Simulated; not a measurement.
The cell whose phonons are given is a generated cell of ZrCu: the first start was made by placing the elements on the sites of a structure type, and the end was not matched to a known phase here, so it may be hypothetical.

Phonons of a relaxed structure of ZrCu by density-functional perturbation theory (low response-accuracy setting, no LO–TO term) at Γ and zone-boundary points with q components 0 or ½ of the primitive reciprocal vectors. All values below come from PBE (plane waves to 420 eV, PAW, scalar-relativistic). Γ-centred k-mesh 18×18×6, Fermi–Dirac smearing 0.05 eV. The values are rounded to 5 cm⁻¹; in metals and narrow-gap cells they move by 10 % and more with mesh and smearing.

```
ZrCu
1.0
    3.09279     0.00000     0.00000
   -1.54639     2.67843     0.00000
    0.00000     0.00000     8.83505
Cu Zr
2 2
Cartesian
  1.54639   0.89281   6.62629
  0.00000   1.78562   2.20876
  0.00000   0.00000   0.00000
  0.00000   0.00000   4.41753
```

Space group P6₃/mmc (No. 194), NiAs type.

| q | wavenumbers (cm⁻¹; i marks imaginary) |
|---|---|
| Γ | 0 (×3), 55 (×2), 80 (×2), 105 (×2), 145, 150, 195 |
| M (½, 0, 0) | 100i, 50i, 60, 75, 80, 95, 125 (×2), 140, 145, 150, 175 |
| A (0, 0, ½) | 30 (×4), 85 (×2), 100 (×4), 185 (×2) |
| L (½, 0, ½) | 70i (×2), 25 (×2), 105 (×2), 135 (×4), 165 (×2) |

It is dynamically unstable: imaginary modes at M (½, 0, 0) (100i cm⁻¹), L (½, 0, ½) (70i cm⁻¹).

Following the mode at M (½, 0, 0): The pattern moves Cu by 1.00, Zr by 0.73 (largest amplitude of each element, relative to the largest of all) and lowers the symmetry to Pmmn (No. 59) in a cell of 8 atoms. On relaxation it does not go back: it reaches Pmmn (No. 59), 0.10 eV/atom below the parent; volume -2.5 %.

ZrCu is modelled in the orthorhombic space group Pmmn, origin choice 1 (No. 59), Pearson symbol oP8. Cell: a = 2.8284 Å, b = 8.4594 Å, c = 5.9642 Å, α = 90.00°, β = 90.00°, γ = 90.00°. Cu1 on 2a sees 2 Cu at 2.529 Å and 2 Cu at 2.828 Å and 6 Zr at 2.822–2.952 Å. Cu2 on 2b has 2 Cu at 2.529 Å and 2 Cu at 2.828 Å and 6 Zr at 2.789–2.830 Å. Zr on 4e is surrounded by 6 Cu at 2.789–2.952 Å and 2 Zr at 2.828 Å and 5 Zr at 3.358–3.493 Å. (Neighbours: up to the widest gap in distance over summed covalent radii, below 1.35, at either atom.)

No spin polarisation in the result.
